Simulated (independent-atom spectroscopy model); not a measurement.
## Angle-resolved photoemission from 4.7 nm In on MgO

Simulated: angle-resolved photoelectron peak ratio of a uniform film on a substrate, with effective attenuation lengths from TPP-2M inelastic mean free paths (nominal band gaps) corrected for elastic scattering by the single-scattering albedo, Dirac-Hartree-Slater cross sections, magic-angle geometry in the dipole approximation. Angles are from the surface normal. Film In (7.25 g/cm³) on MgO (3.58 g/cm³), photon energy 5414.7 eV, peaks In 2p3/2 (film) and Mg 1s (substrate).

Attenuation lengths: 2.96 nm for the film peak in the film, 6.59 nm for the substrate peak in the film and 7.19 nm in the substrate.

The ratio is R = R∞·[1 − exp(−d/(L_f cos θ))]/exp(−d/(L_s cos θ)), with L_f and L_s the first two lengths and R∞ = 3.199 the ratio of the bulk signals, which holds the third.

```csv
emission angle (°),film/substrate ratio
0,5.20
10,5.29
20,5.58
30,6.13
40,7.10
45,7.85
50,8.89
55,10.4
```
